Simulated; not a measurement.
From a trial cell to the properties of ThTl in the NaTl-type structure

Computed with an electronic-structure code (plane waves, PAW, 420 eV cutoff): PBEsol, scalar-relativistic, no spin polarisation, Γ-centred 8×8×8 mesh, 0.05 eV Gaussian smearing. The datasets are the program's generated set soft_2.

The start was a prototype's sites filled with these elements. The Crystallography Open Database lists the compound in space group Pbcm, so this is a trial structure.

Starting cell:

```
Th Tl
1.0
     0.00000    4.00497    4.00497
     4.00497    0.00000    4.00497
     4.00497    4.00497    0.00000
Th Tl
2 2
Direct
  0.75000 0.75000 0.75000
  0.50000 0.50000 0.50000
  0.00000 0.00000 0.00000
  0.25000 0.25000 0.25000
```

The first steps of the search for zero pressure:

| run | level | k-mesh | kind | V (Å³/atom) | P (GPa) | gap on the mesh (eV) |
| --- | --- | --- | --- | --- | --- | --- |
| 1 | PBEsol | 8×8×8 | fixed cell | 32.12 | -5.1 | metal |
| 2 | PBEsol | 8×8×8 | fixed cell | 31.03 | -3.9 | metal |

(1) At which volume does PBEsol reach zero pressure?

Answer:

(1) 28.67 Å³/atom, about 10.7 % under the start.

The steps that followed:

| run | level | k-mesh | kind | V (Å³/atom) | P (GPa) | E − E(final) (meV/atom) | gap on the mesh (eV) |
| --- | --- | --- | --- | --- | --- | --- | --- |
| 3 | PBEsol | 8×8×8 | fixed cell | 29.47 | -1.6 | 4.2 | metal |
| 4 | PBEsol | 8×8×8 | fixed cell | 28.60 | 0.2 | 0.0 | metal |
| 5 | PBEsol | 8×8×8 | fixed cell | 28.67 | 0.0 | 0.0 | metal |

Cell and atoms are those of this level's equilibrium.

The final structure (symmetry read at 0.01 Å). It takes space group Fd-3m (No. 227, cubic). Conventional cell: a = 7.712 Å, b = 7.712 Å, c = 7.712 Å, α = 90.00°, β = 90.00°, γ = 90.00°. Around Th (site symmetry -43m) lie 4 Th at 3.34 Å and 4 Tl at 3.34 Å. Around Tl (site symmetry -43m) lie 4 Th at 3.34 Å and 4 Tl at 3.34 Å. (Shells end 15 % past the nearest neighbour.)

```tsv
atom	site	symmetry	x	y	z
Th	8a	-43m	0.2500	0.2500	0.2500
Tl	8b	-43m	0.0000	0.0000	0.5000
```

- At the final geometry the gap, band path included, is zero (metallic).
- The equation of state gives B0 = 64 GPa.
- Against the elements' standard states, run alike and uncorrected, the formation energy is 0.30 eV/atom, so this structure is unstable against them at this level.
- The runs in the table took roughly 1.1 core-minutes.

Scalar-relativistic only: spin–orbit splittings of the heavy atoms' levels are missing.
